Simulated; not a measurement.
One crystal and one scan (energy against volume) at two levels, PBE (plane waves to 420 eV, PAW, scalar-relativistic) and PBEsol (plane waves to 420 eV, PAW, scalar-relativistic), each from its own relaxed cell and on its own mesh.

The crystal is hypothetical GaN (space group Pm-3n); the cell is scaled evenly about its relaxed volume V₀.

The energy includes the smearing's −TS. GaN was placed on the given prototype; in this space group it isn't among the measured cells at hand, so it is a hypothetical phase, unless it forms under other conditions; the measured ambient cells at hand have space group No. 186 or 216. GaN was relaxed with its symmetry unable to fall. Both scans cover V/V₀ from 0.840 to 1.160.

| quantity | run 1 | run 2 |
|---|---|---|
| Lattice constant a (Å) | 5.513 | 5.571 |
| Band gap of the relaxed cell, no spin-orbit coupling (eV) | 1.56 | 1.50 |
| Pressure at the smallest volume (GPa) | 38.0 | 35.0 |
| Energy cost of the largest compression (meV/atom) | 227.0 | 215.7 |
| Energy cost of the largest expansion (meV/atom) | 126.9 | 119.9 |
| Bulk modulus B₀ (third-order Birch-Murnaghan fit) (GPa) | 148.7 | 136.4 |
| Pressure for 5 % compression (fit) (GPa) | 8.5 | 7.8 |

Task: Which run is which level?

Result: Run 2 is PBE, run 1 is PBEsol. PBE gives the higher value for: lattice constant a. PBE gives the lower value for: band gap of the relaxed cell, no spin-orbit coupling; pressure at the smallest volume; energy cost of the largest compression; energy cost of the largest expansion; bulk modulus B₀; pressure for 5 % compression. Neither level is exact: the differences show how much the result hangs on the functional.

(A scan under strain: stresses follow from slopes of the energy per volume, elastic moduli from its curvatures.)
